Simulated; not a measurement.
Relaxed-ion elastic tensor of VC (rock salt, space group No. 225) in GPa (Voigt order), plane-wave PAW PBEsol; density 5.99 g/cm³, 8.72 Å³ per atom.

```
703  141  141  0.0  0.0  0.0
141  703  141  0.0  0.0  0.0
141  141  703  0.0  0.0  0.0
0.0  0.0  0.0  198  0.0  0.0
0.0  0.0  0.0  0.0  198  0.0
0.0  0.0  0.0  0.0  0.0  198
```

Problem. Is the crystal mechanically stable?

Solution. Yes: the smallest eigenvalue of C is 198 GPa.

Problem. Work out the Voigt, Reuss and Hill averages.

Solution. K_V = 328, K_R = 328, K_H = 328; G_V = 232, G_R = 225, G_H = 228 GPa.

Problem. Give Young's modulus, Poisson's ratio, Pugh's ratio and the universal anisotropy index.

Solution. E = 9KG/(3K + G) = 556 GPa; ν = 0.22; K/G = 1.44 (brittle by the Pugh limit of 1.75); A_U = 5G_V/G_R + K_V/K_R − 6 = 0.15.

Problem. Estimate the sound speeds and the Debye temperature.

Solution. v_l = √((K + 4G/3)/ρ) = 10300 m/s, v_t = √(G/ρ) = 6170 m/s, mean 6830 m/s; Θ = (h/k)(3n/4πV)^(1/3) v_m = 987 K.

Problem. Give the Zener ratio and Young's modulus along [100], [110] and [111].

Solution. A = 2C44/(C11 − C12) = 0.71; 1/E = S11 − 2(S11 − S12 − S44/2)Γ with Γ = 0, 1/4, 1/3 gives 656, 528, 495 GPa.

Problem. Solve the Christoffel equation for the three sound speeds along [100], [110], [111].

Solution. Eigenvalues of C_ijkl n_j n_l equal ρv². In km/s, slowest first: [100] 5.75, 5.75, 10.83; [110] 5.75, 6.85, 10.17; [111] 6.50, 6.50, 9.95.

Space group Fm-3m (rock salt). Symmetry was held in the PBEsol relaxation; of distortions, only those at the zone centre were tested. The workflow began spin-polarised and lost its moments. As this level gives no gap, shear constants depend on the k-mesh and smearing (Fermi–Dirac, 0.1 eV here).

Potentials: the later of the program's two PAW sets.
